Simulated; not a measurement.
With DFT-PBE with PAW potentials, ZrSi in the orthorhombic phase (Cmcm; Zr on 4c, Si on 4c) relaxes to a = 3.773 Å, b = 9.960 Å, c = 3.770 Å. Its formation energy from the elements is -0.95 eV/atom, with no fitted shifts.

Electronic character: metallic (no gap).

An equation-of-state fit gives a bulk modulus of 142 GPa.

The workflow started from an entry of the Crystallography Open Database (COD), which files this formula under 2 space groups. Whether it is the stable phase at ambient conditions was not checked. The cell was relaxed with PBE under the symmetry of its start; its stability against distortions is not shown here. The run is not spin-polarised. The references are the lowest solids computed at this level, not always the standard phases. Scalar-relativistic: spin–orbit coupling is off unless named, which matters more the heavier the elements.

Potentials: the later of the program's two PAW sets.
